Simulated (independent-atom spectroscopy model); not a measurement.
X-ray fluorescence of Lu₂Fe₁₇C₃

Material: Lu₂Fe₁₇C₃, density 8.397 g/cm³ (from a DFT-relaxed cell). Calculated with the Sherman equation for a thick sample under monochromatic light: primary fluorescence only, ideal detector. Only a fixed set of main lines is modelled (Kα, Kβ; from Sc Lℓ, Lη, Lα, Lβ1-4,6,15, Lγ1-3; from Gd Mα and Mβ, which are rough), and Siegbahn partners within 80 eV are merged at their weighted mean. Lines under 1 keV or 0.3 % are left out.

Input settings:

```yaml
task: "xrf"
elements: ["Lu", "Fe", "C"]
counts: [2, 17, 3]
density: 8.397   # g/cm^3
photon_energy: 15.0   # keV
incidence_angle: 45   # deg
take_off_angle: 45   # deg
```

Conditions: 15 keV photons, incidence 45°, take-off 45° from the surface.

```tsv
energy (keV)	assignment	relative intensity	depth (μm)
1.582	Lu Mα1,2	0.31	0.33
6.400	Fe Kα1,2	100.0	4.3
6.753	Lu Lℓ	1.1	4.7
7.058	Fe Kβ1,3	15.6	5.1
7.650	Lu Lα1,2	12.4	2.3
8.607	Lu Lβ4	1.5	2.9
8.709	Lu Lβ1	9.9	3.0
8.847	Lu Lβ3	2.1	3.1
9.048	Lu Lβ2,15	2.9	3.2
10.144	Lu Lγ1	2.0	3.4
10.490	Lu Lγ2,3	1.0	3.4
```

The depth is the 1/e sampling depth of each line in this geometry.

No peak is listed for C: its lines are not excited, lie outside the range or fall under the cut.
